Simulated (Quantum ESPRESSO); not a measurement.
**Kohn-Sham bands of GeS2 (I-42d)**

```xyz
6
Lattice="5.6834 0.0000 0.0000 0.0000 5.6834 0.0000 -2.8417 -2.8417 4.4859" Properties=species:S:1:pos:R:3 pbc="T T T"
Ge     0.0000     0.0000     0.0000
Ge     0.0000    -2.8417     2.2430
S     -1.4208    -1.2954    -1.1215
S     -1.2954     1.4208     1.1215
S      1.4208     1.2954    -1.1215
S      1.2954    -1.4208     1.1215
```

Materials Project entry mp-7582; symmetrised, unrelaxed at this level. COD (Crystallography Open Database) has the formula in 5 space groups, this one among them (matched by group alone). Method: LDA plane waves in Quantum ESPRESSO 7.5 (PseudoDojo norm-conserving files, 63 Ry, no spin polarisation, no spin-orbit coupling), Bloch states on a 6×6×6 mesh through Γ, Wannier90 4.0.1. Density: 8×8×8 mesh, cold smearing 0.01 Ry. Spin-orbit coupling, left out, would split the p-like bands by a few tenths of an eV.

Question: List the Kohn-Sham levels between −8 and 5.4 eV relative to the valence-band maximum at the high-symmetry points, as a band run of pw.x on that density gives them (levels within 2 meV counted together).

Answer: 
```tsv
point	k (reciprocal lattice)	levels (eV)
Γ	0.000 0.000 0.000	-5.04, -4.69 (×2), -3.76, -3.18, -1.61, -1.58 (×2), -0.37 (×2), 0.00, 2.52, 3.11, 3.22, 5.22 (×2)
X	0.500 -0.500 0.000	-7.35 (×2), -3.78 (×2), -3.06 (×2), -1.91 (×2), -0.77 (×2), -0.23 (×2), 2.66 (×2), 4.41 (×2), 5.12 (×2)
P	0.500 -0.500 0.250	-7.31 (×2), -4.12 (×2), -2.46 (×2), -2.17 (×2), -0.56 (×2), -0.53 (×2), 2.77 (×2), 4.30 (×2)
N	0.000 -0.500 0.500	-6.08, -4.56, -3.90, -2.76, -2.60, -2.45, -2.18, -0.95, -0.90, -0.41, -0.29, 2.95, 3.12, 4.48, 4.63
M	0.000 0.000 0.500	-7.11 (×2), -3.85 (×2), -2.14 (×2), -1.96 (×2), -1.83 (×2), -0.31 (×2), 2.44 (×2), 3.50 (×2), 5.26 (×2)
S	0.000 -0.299 0.650	-7.51, -6.66, -4.17, -3.80, -2.83, -2.69, -1.98, -1.95, -1.50, -0.78, -0.60, -0.08, 2.55, 2.90, 3.60, 4.47, 5.09
S_0	0.000 -0.701 0.350	-7.51, -6.66, -4.17, -3.80, -2.83, -2.69, -1.98, -1.95, -1.50, -0.78, -0.60, -0.08, 2.55, 2.90, 3.60, 4.47, 5.09
R	0.299 -0.701 0.201	-7.19 (×2), -3.94 (×2), -2.88 (×2), -1.99 (×2), -0.93 (×2), -0.28 (×2), 2.75 (×2), 4.42 (×2), 4.96 (×2)
G	0.299 -0.299 0.500	-7.19 (×2), -3.94 (×2), -2.88 (×2), -1.99 (×2), -0.93 (×2), -0.28 (×2), 2.75 (×2), 4.42 (×2), 4.96 (×2)
```
